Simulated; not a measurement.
## From formation energies to a reaction energy: Cu3TeAs3

Computed with an electronic-structure code, DFT PBE, scalar-relativistic, plane waves, PAW. Settings: cutoff 420 eV, Γ-centred meshes spaced at most about 0.3 Å⁻¹, and about 0.25 Å⁻¹ or finer for metals (2π included), Gaussian smearing. No spin polarisation.

Formation energies are uncorrected and refer to the elements' standard structures at the same level.

These are static total energies at zero pressure. No dispersion correction is applied, so the spacing and binding between layers, chains or molecules are poorly described (CuTe Pmmn). Spin–orbit coupling, which can matter for Te, is left out. The reference forms of As and Te are held partly by dispersion forces, which this level lacks.

A trial structure of Cu3TeAs3 (reached from: Ce3GaBr3 type (Pm-3m); relaxed: space group Pm-3m (No. 221), a = 5.137 Å) has a formation energy of 0.347 eV/atom. At its composition the lowest mixture among the elements and 16 reference phases computed alike (others may be missing) consists of these:

| phase | source | ΔE_f (eV/atom) |
| --- | --- | --- |
| Cu (solid) | element | 0.000 |
| As (solid) | element | -0.001 |
| CuTe (Pmmn) | Materials Project | -0.064 |

The lowest database cell of As (-0.001) lies slightly below the reference, hence the non-zero entry.

Problem. Write the balanced decomposition and find its energy per atom, per formula unit and per mole of formula units.

Solution. Balancing Cu, Te and As gives Cu3TeAs3 → 2 Cu + 3 As + CuTe. The left side holds 7 atoms, and the products take 2/7 (Cu), 3/7 (As) and 2/7 (CuTe) of them. The mixture therefore lies at 2/7 × (0.000) + 3/7 × (-0.001) + 2/7 × (-0.064) = -0.019 eV/atom. The reaction energy is -0.019 − (0.347) = -0.366 eV/atom. Times 7 atoms that is -2.562 eV per Cu3TeAs3, and times 96.485 it is -247 kJ per mole of Cu3TeAs3. Decomposition is downhill, so the trial structure is unstable against this mixture.
